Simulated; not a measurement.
GeSe:
```
CELL_PARAMETERS angstrom
     11.19827     0.00000     0.00000
      0.00000     3.78921     0.00000
      0.00000     0.00000     4.66960
ATOMIC_POSITIONS crystal
  Ge 0.12833 0.25000 0.12062
  Ge 0.87167 0.75000 0.87938
  Ge 0.37167 0.75000 0.62062
  Ge 0.62833 0.25000 0.37938
  Se 0.84973 0.25000 0.51482
  Se 0.15027 0.75000 0.48518
  Se 0.65027 0.75000 0.01482
  Se 0.34973 0.25000 0.98518
```

Relaxed with r²SCAN.

### Question
Which orbitals make up the states near the band edges in r²SCAN (plane waves, PAW)?

### Answer
Top 1 eV of the valence band: Se 4p 58 %, Ge 4p 21 %, Ge 4s 18 %. Bottom 1 eV of the conduction band: Ge 4p 60 %, Se 4p 21 %, Se 4s 7 %, Ge 4s 7 %. Projections are on Löwdin-orthogonalised atomic valence shells; empty p or d shells of many metals are not among them.

### Question
Tabulate the density of states.

### Answer
States/eV per cell of 8 atoms, in 0.25 eV bins, energy from the valence-band maximum.

```tsv
E (eV)	total	Se 4p	Ge 4p	Ge 4s
-7.85	3.18	0.88	0.14	1.83
-7.60	2.42	0.66	0.11	1.34
-7.35	1.69	0.44	0.07	0.92
-7.10	1.38	0.35	0.06	0.74
-6.85	1.13	0.27	0.05	0.61
-6.60	0.95	0.21	0.04	0.51
-6.35	0.86	0.17	0.04	0.47
-6.10	0.64	0.12	0.03	0.36
-5.85	0.26	0.05	0.01	0.14
-5.60	0.01	0.00	0.00	0.01
-5.35	0.01	0.01	0.01	0.00
-5.10	0.87	0.50	0.33	0.03
-4.85	3.08	1.77	1.15	0.11
-4.60	4.37	2.58	1.53	0.17
-4.35	5.03	3.04	1.69	0.19
-4.10	4.96	3.10	1.59	0.15
-3.85	6.04	3.84	1.90	0.17
-3.60	5.85	3.75	1.76	0.20
-3.35	4.51	2.90	1.30	0.19
-3.10	5.03	3.28	1.44	0.18
-2.85	6.67	4.54	1.76	0.21
-2.60	6.06	4.29	1.43	0.18
-2.35	5.69	4.14	1.26	0.15
-2.10	4.99	3.48	1.17	0.23
-1.85	5.12	3.16	1.37	0.48
-1.60	5.03	2.79	1.50	0.62
-1.35	6.04	3.29	1.71	0.88
-1.10	6.18	3.46	1.63	0.94
-0.85	4.44	2.49	1.04	0.80
-0.60	3.72	2.17	0.75	0.71
-0.35	2.00	1.24	0.33	0.38
-0.10	0.30	0.19	0.05	0.05
0.15	0.00	0.00	0.00	0.00
0.40	0.00	0.00	0.00	0.00
0.65	0.00	0.00	0.00	0.00
0.90	0.00	0.00	0.00	0.00
1.15	0.12	0.02	0.07	0.01
1.40	1.72	0.32	1.06	0.13
1.65	2.97	0.60	1.80	0.21
1.90	4.12	0.91	2.45	0.26
2.15	4.52	1.00	2.75	0.23
2.40	4.97	1.09	3.12	0.18
2.65	5.74	1.32	3.54	0.16
2.90	6.31	1.50	3.85	0.16
3.15	6.85	1.67	4.25	0.14
3.40	7.15	1.78	4.43	0.14
3.65	7.05	1.74	4.40	0.13
3.90	6.60	1.57	4.18	0.08
4.15	5.15	1.30	3.19	0.06
4.40	5.31	1.40	3.20	0.06
4.65	5.71	1.52	3.40	0.06
4.90	4.57	1.21	2.67	0.06
5.15	4.60	1.24	2.62	0.06
5.40	3.95	1.09	2.18	0.06
5.65	3.37	0.96	1.85	0.05
5.90	2.63	0.75	1.43	0.04
```

Space group Pnma. Symmetry was held in the r²SCAN relaxation. A crystal of weakly bound layers computed without a dispersion correction: the cell and the soft elastic constants depend strongly on that. Spin–orbit coupling is left out wherever it is not named.

Potentials: the earlier of the program's two PAW sets.
